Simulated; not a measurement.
Mg (hcp (Mg type)), relaxed and computed with several functionals (plane waves, PAW).

```json
[
 {"functional": "PBEsol", "a (Å)": "___", "c (Å)": "___", "V (Å³/atom)": "___"},
 {"functional": "r²SCAN", "a (Å)": "3.194", "c (Å)": "5.105", "V (Å³/atom)": "22.55"},
 {"functional": "PBE", "a (Å)": "3.210", "c (Å)": "5.141", "V (Å³/atom)": "22.94"},
 {"functional": "r²SCAN+D4", "a (Å)": "3.228", "c (Å)": "5.147", "V (Å³/atom)": "23.23"},
 {"functional": "LDA", "a (Å)": "3.147", "c (Å)": "5.038", "V (Å³/atom)": "21.60"},
 {"functional": "PBE+D3(BJ)", "a (Å)": "3.151", "c (Å)": "5.048", "V (Å³/atom)": "21.70"}
]
```

Task: What belongs in the gaps?

Result: 
- PBEsol, a (Å): 3.189
- PBEsol, c (Å): 5.109
- PBEsol, V (Å³/atom): 22.50

All cells were relaxed under the symmetry of their starts (and spin orders); stability against distortions was not tested throughout.

Potentials: the later of the program's two PAW sets.

The program is a plane-wave DFT code.
